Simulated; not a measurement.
Two-dimensional strain map in SnAs

These are results of DFT PBEsol, scalar-relativistic, plane waves, PAW, not measurements. Cutoff 420 eV, Γ-centred 14×14×14 k-points, Gaussian smearing of 0.15 eV. No spin polarisation. Energies are free energies at this smearing, counted from the undisturbed cell; pressure is positive in compression.

The undisturbed cell (as given, not relaxed at this level; it stands at 1.3 GPa, and it needn't be the usual structure):

```xyz
2
Lattice="0.0000 2.8405 2.8405 2.8405 0.0000 2.8405 2.8405 2.8405 0.0000" Properties=species:S:1:pos:R:3 pbc="T T T"
Sn    0.0000    0.0000    0.0000
As    2.8405    2.8405    2.8405
```

The cell is strained by p along both x and y and by q along z, fractional coordinates fixed. Points are written (p, q).

Energy above the undisturbed cell in meV/atom (a dash: not computed):

| p \ q | -0.050 | -0.025 | 0.000 | 0.025 | 0.050 |
| --- | --- | --- | --- | --- | --- |
| -0.050 | ? | 132.4 | 107.3 | 98.5 | 102.7 |
| -0.025 | 88.9 | 48.0 | ? | ? | 36.2 |
| 0.000 | 48.5 | 13.7 | 0.0 | 2.9 | 17.4 |
| 0.025 | 45.2 | 16.9 | 8.1 | 15.1 | 34.2 |
| 0.050 | 70.3 | 47.4 | ? | 55.4 | 78.1 |

Fill in the withheld energies.

(-0.050, -0.050): 179.0; (-0.025, 0.000): 29.5; (-0.025, 0.025): 27.0; (0.050, 0.000): 44.2.

Run times: 25 of the runs behind this (PBEsol single point; inputs of 2 atoms) took 4.9 to 16 s of wall time each (median 11 s), on one thread of Arm Neoverse V1 or Arm Neoverse V2. Launch command: `dft run input.yaml --threads 1 --pin off --max-ram 2560MiB --backend cpu --events-out ev --progress --plain --runs-dir out`. The hosts were shared with other jobs. The program was a development build.
